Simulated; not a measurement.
Phonons of a relaxed structure of TiB$_{2}$ by density-functional perturbation theory (low response-accuracy setting, no LO–TO term) at Γ and zone-boundary points with q components 0 or ½ of the primitive reciprocal vectors. The numbers are results of PBE (plane waves to 420 eV, PAW, scalar-relativistic), not measurements. Γ-centred k-mesh 18×18×14, Fermi–Dirac smearing 0.05 eV. The values are rounded to 5 cm⁻¹; in metals and narrow-gap cells they move by 10 % and more with mesh and smearing.

```
CELL_PARAMETERS angstrom
      3.03190     0.00000     0.00000
     -1.51595     2.62570     0.00000
      0.00000     0.00000     3.22434
ATOMIC_POSITIONS crystal
  Ti 0.00000 0.00000 0.00000
  B  0.33333 0.66667 0.50000
  B  0.66667 0.33333 0.50000
```

Space group P6/mmm (No. 191), AFLOW prototype AB2_hP3_191_a_d (C32, as in AlB2).

| q | wavenumbers (cm⁻¹; i marks imaginary) |
|---|---|
| Γ | 0 (×3), 510 (×2), 515, 555, 880 (×2) |
| M (½, 0, 0) | 300, 320, 360, 515, 520, 550, 790, 825, 850 |
| A (0, 0, ½) | 290 (×2), 335, 420 (×2), 510, 620, 895 (×2) |
| L (½, 0, ½) | 315, 325, 340, 520, 555, 590, 775, 800, 870 |

No instability shows at these points (nothing beyond 15i cm⁻¹, the threshold used here). Other wavevectors were not sampled, so this does not prove stability.

No spin polarisation in the result.
